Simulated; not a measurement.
## ZrS3 and its competing phases

These are results of DFT PBE, scalar-relativistic, plane waves, PAW, not measurements. All cells share a 420 eV cutoff and Γ-centred k meshes spaced at most about 0.3 Å⁻¹ (about 0.25 or finer for metals, 2π included). No spin polarisation.

Formation energies are uncorrected and refer to the elements' standard structures at the same level.

All energies are static (0 K, no zero-point motion). Weakly bound directions are ill-defined at this level, which has no dispersion term (Cm, P2_1/m), and this can change margins and order among such cells. The reference form of S is held partly by dispersion forces, which this level lacks.

The competitors are the elements and 7 reference phases of this chemical system (from databases or known types: Zr2S, Zr3S2, Zr3S4, Zr9S2, ZrS, ZrS2, ZrS3), relaxed at the same level; other known phases may be missing.

The candidate was reached from: random cell.

```
Zr S
1.0
     2.98368   -2.31625    0.00000
     2.98368    2.31625    0.00000
    -0.88090    0.00000    7.31984
Zr S
1 3
Direct
  0.68310 0.68310 0.92880
  0.15440 0.64037 0.67994
  0.64037 0.15440 0.67994
  0.11662 0.11662 0.08655
```

Task: Is it stable, and against what?

Result: Not the lowest form: another structure of the same formula lies lower. Its formation energy is -0.929 eV/atom. The lowest competing phase at this composition is this:

| phase | space group | source | share of atoms | ΔE_f (eV/atom) |
| --- | --- | --- | --- | --- |
| ZrS3 | P2_1/m (No. 11) | Materials Project | 1.0000 | -1.236 |

The candidate lies 0.31 eV/atom above this phase. The candidate matches no cell in the subsets of the Crystallography Open Database and the Materials Project at hand. A phase this far over the hull is unlikely to be made. It holds S–S chains (shortest 2.25 Å).
